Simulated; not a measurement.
TaS₂:
```cif
data_S2Ta
_chemical_formula_sum 'Ta1 S2'
_space_group_name_H-M_alt 'P-3m1'
_space_group_IT_number 164
_space_group_name_Hall '-P 3 2"'
_cell_length_a 3.37077
_cell_length_b 3.37077
_cell_length_c 6.01388
_cell_angle_alpha 90.000
_cell_angle_beta 90.000
_cell_angle_gamma 120.000
loop_
_atom_site_label
_atom_site_type_symbol
_atom_site_symmetry_multiplicity
_atom_site_Wyckoff_symbol
_atom_site_fract_x
_atom_site_fract_y
_atom_site_fract_z
_atom_site_occupancy
Ta1 Ta 1 a 0.00000 0.00000 0.00000 1
S1 S 2 d 0.33333 0.66667 0.25218 1
```

Relaxed at zero pressure with plane-wave PAW r²SCAN+D4.

Question: The volume is lowered by 6 % and shape and atoms relax at that volume. What pressure results, and how do the axes share the change?

Answer: 2.8 GPa; a -0.9 %, b -0.9 %, c -4.2 %; the energy rises by 9 meV/atom.

Question: Give the new structure.

Answer: 
Space group P-3m1 (No. 164); a = b = 3.3394 Å, c = 5.7598 Å, α = β = 90.00°, γ = 120.00°

```tsv
atom	site	symmetry	x	y	z
Ta	1a	-3m.	0.0000	0.0000	0.0000
S	2d	3m.	0.3333	0.6667	0.2642
```

The phase is kept; no other phase was compared at this pressure.

This is a known high-temperature phase of the composition, computed here at zero pressure and temperature. The cell was relaxed with r²SCAN+D4 under the symmetry of its start; whether a distortion lowers the energy is not shown. No spin polarisation was allowed. Scalar-relativistic: spin–orbit coupling is off unless named, which matters more the heavier the elements.

Potentials: the earlier of the program's two PAW sets. The files were generated under PBE; for other functionals the program regenerates the frozen cores, and for LDA and PBEsol the local potential too.
